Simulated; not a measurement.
Input:

Input:
```yaml
crystal:
  lattice:
    - [4.5735573682, 0.0, 0.0]
    - [-2.2867786841, 3.9608168665, 0.0]
    - [0.0, 0.0, 22.3880556279]
  atoms:
    - { symbol: Mg, position: [0.0, 0.0, 0.9996695544] }
    - { symbol: Mg, position: [0.0, 0.0, 0.4996695544] }
    - { symbol: Mg, position: [0.6666666667, 0.3333333333, 0.8332749591] }
    - { symbol: Mg, position: [0.3333333333, 0.6666666667, 0.3332749591] }
    - { symbol: Mg, position: [0.6666666667, 0.3333333333, 0.1665863774] }
    - { symbol: Mg, position: [0.3333333333, 0.6666666667, 0.6665863774] }
    - { symbol: Te, position: [0.0, 0.0, 0.8745512047] }
    - { symbol: Te, position: [0.0, 0.0, 0.3745512047] }
    - { symbol: Te, position: [0.6666666667, 0.3333333333, 0.7081422002] }
    - { symbol: Te, position: [0.3333333333, 0.6666666667, 0.2081422002] }
    - { symbol: Te, position: [0.6666666667, 0.3333333333, 0.0414757043] }
    - { symbol: Te, position: [0.3333333333, 0.6666666667, 0.5414757043] }
kpoints:
  mp_grid: { grid: [7, 7, 2] }
hamiltonian:
  xc: r2scan
  pseudopotentials: { kind: paw }
scf:
  occupations: { method: fixed }
phonons:
  method: dfpt
  response_accuracy: low
  eigenvectors: true
  rigid_motions: translations
  dielectric: true
```

Output (shortened):

```
Pseudopotential: Mg, paw, valence charge 10
Pseudopotential: Te, paw, valence charge 16
Functional definition: r2SCAN
Crystal: 12 atoms, lattice volume = 405.560 Å³
Basis set: ecut = 500 eV, 10347 PW (Γ), exchange–correlation on 180×180×900 points (125 copies of the dense FFT grid, shifted against one another)
Bands: 94, of which v1, the nominal top of the filled ones, is band 78 counted from 1 (77 counted from 0)
Symmetry: 12 space group operations
k-points: 32 of 98 (irreducible under 2 space group operations, time reversal used)
SCF iter   1: F=—  HF=-53539.981471 eV  |F-HF|=—  |Δ(HF+E_count)|=         —  Δρ=4.55e-3  dr2=4.09e-2  dr2_τ=9.97e-3  ethr=1.77e-3  ⟨swp⟩=5.1  Hψ=9379  notcnv=0  defer=417
preconditioner: auto → Resta (q_TF=auto, 2.327 Å⁻¹)
SCF iter   2: F=—  HF=-53540.102992 eV  |F-HF|=—  |Δ(HF+E_count)|=   1.22e-1  Δρ=2.09e-3  dr2=1.79e-2  dr2_τ=2.69e-4  ethr=2.62e-5  ⟨swp⟩=3.1  Hψ=6129  notcnv=0  defer=448
SCF iter   3: F=—  HF=-53540.104797 eV  |F-HF|=—  |Δ(HF+E_count)|=   1.80e-3  Δρ=5.85e-4  dr2=2.17e-3  dr2_τ=4.20e-5  ethr=1.15e-5  ⟨swp⟩=3.0  Hψ=5260  notcnv=0  defer=448
SCF iter   4: F=—  HF=-53540.104930 eV  |F-HF|=—  |Δ(HF+E_count)|=   1.34e-4  Δρ=1.01e-4  dr2=6.54e-5  dr2_τ=5.58e-7  ethr=1.39e-6  ⟨swp⟩=2.0  Hψ=3379  notcnv=0  defer=448
SCF iter   5: F=—  HF=-53540.104953 eV  |F-HF|=—  |Δ(HF+E_count)|=   2.24e-5  Δρ=2.04e-5  dr2=1.68e-6  dr2_τ=7.76e-8  ethr=4.19e-8  ⟨swp⟩=2.0  Hψ=3468  notcnv=0  defer=338
SCF iter   6: F=—  HF=-53540.104911 eV  |F-HF|=—  |Δ(HF+E_count)|=   4.19e-5  Δρ=7.01e-6  dr2=2.87e-7  dr2_τ=8.02e-9  ethr=1.08e-9  ⟨swp⟩=2.0  Hψ=4448  notcnv=0  defer=308
SCF iter   7: F=—  HF=-53540.104911 eV  |F-HF|=—  |Δ(HF+E_count)|=   8.13e-8  Δρ=1.86e-6  dr2=3.47e-8  dr2_τ=8.46e-10  ethr=1.84e-10  ⟨swp⟩=2.0  Hψ=4428  notcnv=0  defer=308
SCF iter   8: F=—  HF=-53540.104911 eV  |F-HF|=—  |Δ(HF+E_count)|=  3.64e-10  Δρ=3.53e-7  dr2=9.66e-10  dr2_τ=1.24e-11  ethr=2.22e-11  ⟨swp⟩=2.0  Hψ=4428  notcnv=0  defer=308
SCF iter   9: F=-53540.104911 eV  HF=-53540.104911 eV  |F-HF|=2.91e-11  |Δ(HF+E_count)|=  4.80e-10  Δρ=1.20e-7  dr2=9.15e-11  dr2_τ=8.96e-13  ethr=1.00e-12  ⟨swp⟩=18.0  Hψ=23506  notcnv=0
SCF 1 converged in 9 iterations: F = -53540.104911 eV  dr2 = 9.15e-11
NSCF: frozen V_eff on 6 k-points
DFPT response loops at Γ: preconditioner auto → Resta (q_TF=auto, 2.327 Å⁻¹)  ε∞=4.4 (no band partly filled) …
── the response to a field inside a basis, on 16×16×4 k-points: an SCF that follows is theirs, and a resumed run solves both again ──
Crystal: 12 atoms, lattice volume = 405.560 Å³
Bands: 79, of which v1, the nominal top of the filled ones, is band 78 counted from 1 (77 counted from 0)
k-points: 144 of 1024 (irreducible under 4 space group operations, time reversal used)
SCF iter   1: F=—  HF=-53539.519040 eV  |F-HF|=—  |Δ(HF+E_count)|=         —  Δρ=2.85e-4  dr2=2.67e-4  dr2_τ=2.80e-5  ethr=1.00e-1
preconditioner: auto → Resta (q_TF=auto, 2.327 Å⁻¹)
SCF iter   2: F=—  HF=-53539.519108 eV  |F-HF|=—  |Δ(HF+E_count)|=   6.73e-5  Δρ=1.44e-4  dr2=9.10e-5  dr2_τ=1.31e-6  ethr=1.71e-7
SCF iter   3: F=—  HF=-53539.519116 eV  |F-HF|=—  |Δ(HF+E_count)|=   8.14e-6  Δρ=2.41e-5  dr2=4.58e-6  dr2_τ=3.83e-8  ethr=5.83e-8
SCF iter   4: F=—  HF=-53539.519115 eV  |F-HF|=—  |Δ(HF+E_count)|=   6.30e-7  Δρ=5.93e-6  dr2=1.42e-7  dr2_τ=2.79e-9  ethr=2.94e-9
SCF iter   5: F=-53539.519115 eV  HF=-53539.519115 eV  |F-HF|=2.30e-9  |Δ(HF+E_count)|=   1.55e-7  Δρ=1.53e-6  dr2=1.77e-8  dr2_τ=2.92e-10  ethr=9.12e-11
SCF 1 converged in 5 iterations: F = -53539.519115 eV  dr2 = 1.77e-8
DFPT response loops at Γ: preconditioner auto → Resta (q_TF=auto, 2.327 Å⁻¹)  ε∞=4.3 (no band partly filled) …
SCF converged after 9 iterations
Free energy (F): -53540.104911 eV
Harris-Foulkes:  -53540.104911 eV  (|F-HF|=2.91e-11)
Internal energy: -53540.104911 eV  (E = F + TS)
E sigma→0 (E₀):  -53540.104911 eV
Fermi energy:    4.042436 eV
--- Per-component energies (eV) ---
  E_band       = -4174.244851
  E_kinetic    = 1534.248314
  E_local      = -19890.342321  (includes V_loc(G=0)·N_el)
  E_nonlocal   = -1283.595993
  E_hartree    = 9468.423042
  E_xc         = -854.402456
  E_vxc        = -905.718721  (∫ρ·V_xc dr)
  E_paw        = -29903.083103  (= ΣΔE_a)
  E_vpaw       = -2621.590132  (= ΣTr[D̂ρ^β])
  E_aug_tail   = -0.000242  (compensation charges beyond the density's cutoff)
  E_vtau       = 55.908787  (kinetic-family band-sum trace: ∫τ·v_τ [+ j·A + Jᵃ·Aᵃ] dr)
  E_ewald      = -12612.904035
  E_core_change = 1.551884  (= ΣΔE_core)
  E_smearing   =  0.000000  (= −TS)
  E_closure    = 0.000000  (closes the sum)
  Σ components = -53540.104911   (vs F -53540.104911, Δ=0.00e0)
  [band-id]    e_kinetic+e_local+e_nonlocal+2·e_hartree+e_vxc+e_vpaw+e_augmentation_tail+e_vtau = -4174.244225   (vs E_band -4174.244851, Δ=6.26e-4)
--- Band table (eV; the first three rows and the last of 32) ---
  k-point 0: bands = ["-73.9230", "-73.9230", "-73.9156", "-73.9156", "-73.9131", "-73.9131", "-39.0215", "-39.0215", "-39.0215", "-39.0215", "-39.0211", "-39.0211", "-39.0146", "-39.0146", "-39.0138", "-39.0138", "-39.0138", "-39.0138", "-39.0122", …
  k-point 1: bands = ["-73.9230", "-73.9230", "-73.9156", "-73.9156", "-73.9131", "-73.9131", "-39.0215", "-39.0215", "-39.0215", "-39.0215", "-39.0211", "-39.0211", "-39.0146", "-39.0146", "-39.0138", "-39.0138", "-39.0138", "-39.0138", "-39.0122", …
  k-point 2: bands = ["-73.9230", "-73.9230", "-73.9156", "-73.9156", "-73.9131", "-73.9131", "-39.0216", "-39.0216", "-39.0215", "-39.0215", "-39.0211", "-39.0211", "-39.0146", "-39.0146", "-39.0138", "-39.0138", "-39.0138", "-39.0138", "-39.0122", …
  k-point 31: bands = ["-73.9230", "-73.9230", "-73.9156", "-73.9156", "-73.9131", "-73.9131", "-39.0216", "-39.0216", "-39.0216", "-39.0216", "-39.0211", "-39.0211", "-39.0146", "-39.0146", "-39.0139", "-39.0139", "-39.0138", "-39.0138", "-39.0121", …
--- Phonons (Γ-DFPT): 12 representative perturbations + reference, on 32 of 98 k-points (Σ response iterations 78) ---
  ASR residual: 1.061e-3 → 0.000e0 eV/Å²; symmetrization residual: 2.907e-4 eV/Å²
  ASR residual per site (eV/Å²): 7.45e-4 7.45e-4 7.46e-4 7.46e-4 5.61e-4 5.61e-4 8.32e-4 8.32e-4 1.06e-3 1.06e-3 1.03e-3 1.03e-3
  Γ frequencies (cm⁻¹): 0.00 0.00 0.00 23.91 23.91 24.22 24.22 37.42 37.42 38.28 38.28 41.61 41.61 58.48 59.05 102.17 103.43 119.47 233.70 233.70 233.73 233.73 235.15 235.15 236.08 236.08 236.54 237.27 237.27 238.25 238.25 268.92 273.24 275.25 282.98 284.29
  ε∞ (high-frequency dielectric tensor):
        4.939443     0.000000     0.000000
        0.000000     4.939443     0.000000
        0.000000     0.000000     4.974563
  ε⁰ (static dielectric tensor: ions relaxed, cell fixed):
        7.245474     0.000000     0.000000
        0.000000     7.245474     0.000000
        0.000000     0.000000     7.356581
  ε⁰ − ε∞ (ionic part):
        2.306031     0.000000     0.000000
        0.000000     2.306031     0.000000
        0.000000     0.000000     2.382018
  softest optical mode at Γ: 23.91 cm⁻¹; the repairs (sum rule, projections) moved no ω² at Γ by more than (11.20 cm⁻¹)²
  Born effective charges Z* (e; rows j = field, columns β = displacement):
    site 0:
         1.92148    0.00000    0.00000
         0.00000    1.92148    0.00000
         0.00000    0.00000    1.90372
    site 1:
         1.92148    0.00000    0.00000
         0.00000    1.92148    0.00000
         0.00000    0.00000    1.90372
    site 2:
         1.89819    0.00000    0.00000
         0.00000    1.89819    0.00000
         0.00000    0.00000    1.97221
    site 3:
         1.89819    0.00000    0.00000
         0.00000    1.89819    0.00000
         0.00000    0.00000    1.97221
    site 4:
         1.92346    0.00000    0.00000
         0.00000    1.92346    0.00000
         0.00000    0.00000    1.92301
    site 5:
         1.92346    0.00000    0.00000
         0.00000    1.92346    0.00000
         0.00000    0.00000    1.92301
    site 6:
        -1.91454    0.00000    0.00000
         0.00000   -1.91454    0.00000
         0.00000    0.00000   -1.93767
    site 7:
        -1.91454    0.00000    0.00000
         0.00000   -1.91454    0.00000
         0.00000    0.00000   -1.93767
    site 8:
        -1.91762    0.00000    0.00000
         0.00000   -1.91762    0.00000
         0.00000    0.00000   -1.91921
    site 9:
        -1.91762    0.00000    0.00000
         0.00000   -1.91762    0.00000
         0.00000    0.00000   -1.91921
    site 10:
        -1.91097    0.00000    0.00000
         0.00000   -1.91097    0.00000
         0.00000    0.00000   -1.94206
    site 11:
        -1.91097    0.00000    0.00000
         0.00000   -1.91097    0.00000
         0.00000    0.00000   -1.94206
  Z* charge neutrality: 5.058e-2 e pre-enforcement
  solved inside a basis spanned on kpoints, on 16×16×4 k-points, taken by the longest dipole's decay: ε∞ is read to err by 3.4e-2, Z* by 9.9e-2 e (field_mesh …
  optical modes at Γ without the LO–TO term, one row a degenerate level:
      ω (cm⁻¹)  modes    IR ((D/Å)²/amu)
         23.91      2             0.0000
         24.22      2             0.0000
         37.42      2             0.0002
         38.28      2             0.0007
         41.61      2             0.0000
         58.48      1             0.0000
         59.05      1             0.0000
        102.17      1             0.0023
        103.43      1             0.0001
        119.47      1             0.0000
        233.70      2             0.0000
        233.73      2             0.5716
        235.15      2             0.9909
        236.08      2             0.0000
        236.54      1            25.3136
        237.27      2             0.0000
        238.25      2            48.1345
        268.92      1             0.0000
        273.24      1             0.0197
        275.25      1             0.0025
        282.98      1             0.0000
        284.29      1             0.0000
  optical modes at Γ + LO–TO along q̂ = [1.0000, 0.0000, 0.0000]:
      ω (cm⁻¹)  modes    IR ((D/Å)²/amu)
         23.91      2             0.0000
         24.22      2             0.0000
         37.42      1             0.0001
         37.42      1             0.0000
         38.28      1             0.0004
         38.28      1             0.0002
         41.61      2             0.0000
         58.48      1             0.0000
         59.05      1             0.0000
        102.17      1             0.0023
        103.43      1             0.0001
        119.47      1             0.0000
        233.70      2             0.0000
        233.73      1             0.2858
        233.77      1             0.0015
        235.15      1             0.4954
        235.21      1             0.0014
        236.08      2             0.0000
        236.54      1            25.3136
        237.27      2             0.0000
        238.25      1            24.0672
        268.92      1             0.0000
        273.24      1             0.0197
        275.25      1             0.0025
        282.98      1             0.0000
        284.29      1             0.0000
        288.39      1            24.8459
  optical modes at Γ + LO–TO along q̂ = [0.0000, 1.0000, 0.0000]:
      ω (cm⁻¹)  modes    IR ((D/Å)²/amu)
         23.91      2             0.0000
         24.22      2             0.0000
         37.42      1             0.0001
         37.42      1             0.0000
         38.28      1             0.0004
         38.28      1             0.0002
         41.61      2             0.0000
         58.48      1             0.0000
         59.05      1             0.0000
        102.17      1             0.0023
        103.43      1             0.0001
        119.47      1             0.0000
        233.70      2             0.0000
        233.73      1             0.2858
        233.77      1             0.0015
        235.15      1             0.4954
        235.21      1             0.0014
        236.08      2             0.0000
        236.54      1            25.3136
        237.27      2             0.0000
        238.25      1            24.0672
        268.92      1             0.0000
        273.24      1             0.0197
        275.25      1             0.0025
        282.98      1             0.0000
        284.29      1             0.0000
        288.39      1            24.8459
  optical modes at Γ + LO–TO along q̂ = [0.0000, 0.0000, 1.0000]:
      ω (cm⁻¹)  modes    IR ((D/Å)²/amu)
         23.91      2             0.0000
         24.22      2             0.0000
         37.42      2             0.0002
         38.28      2             0.0007
         41.61      2             0.0000
         58.48      1             0.0000
         59.05      1             0.0000
        102.18      1             0.0009
        103.43      1             0.0000
        119.47      1             0.0000
        233.70      2             0.0000
        233.73      2             0.5716
        235.15      2             0.9909
        236.08      2             0.0000
        237.27      2             0.0000
        238.25      2            48.1345
        268.92      1             0.0000
        273.15      1             0.1048
        275.24      1             0.0182
        282.98      1             0.0000
        284.29      1             0.0000
        287.74      1            25.2143
```

Cost: very roughly 4 core-hours on shared cores.

Space group P6_3mc. The cell is a constructed one: a structure type filled with these elements; the Crystallography Open Database files this formula in space group No. 186, but the cells were not matched. Its standing as an ambient phase is unchecked. The cell was relaxed with r²SCAN under the symmetry of its start; its stability against distortions is not shown here. Scalar-relativistic: spin–orbit coupling is off unless named, which matters more the heavier the elements.

Potentials: the later of the program's two PAW sets.

The program is a plane-wave DFT code.
